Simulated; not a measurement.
### Question
Name crystals whose computed values (DFT-PBEsol with PAW potentials) fall in these windows: G_Hill (GPa) 120 to 160; B₀ by P(V) fit (GPa) 260 to 320; Θ_D (K) 470 to 670.

### Answer


```csv
crystal,G_Hill (GPa),B₀ by P(V) fit (GPa),Θ_D (K)
"Nb2N, P-31m (Nb on 6k, N on 2d, N on 1a)",138,275,571
"NbN, P6_3/mmc (Nb on 4f, N on 2a, N on 2d)",145,320,631
"Co3Mo, P6_3/mmc (Co on 6h, Mo on 2c)",148,290,567
"MoRh3, P6_3/mmc (Mo on 2c, Rh on 6h)",153,304,491
"TaCo3, Cu3Au type",148,273,497
```
Others may fit too.

Spin orders computed, not proven ground states: Co3Mo, P6_3/mmc (Co on 6h, Mo on 2c) ferrimagnetic. The hexagonal ε phase, not the rocksalt δ phase common in films: NbN, P6_3/mmc (Nb on 4f, N on 2a, N on 2d). Standing as an ambient phase not checked: Nb2N, P-31m (Nb on 6k, N on 2d, N on 1a); Co3Mo, P6_3/mmc (Co on 6h, Mo on 2c); MoRh3, P6_3/mmc (Mo on 2c, Rh on 6h); TaCo3, Cu3Au type. Began spin-polarised and lost the moments: TaCo3, Cu3Au type. All cells were relaxed under the symmetry of their starts (and spin orders); stability against distortions was not tested throughout. Rows with no word on spin ran without spin polarisation. Spin–orbit coupling is left out wherever it is not named.

Potentials: the later of the program's two PAW sets.
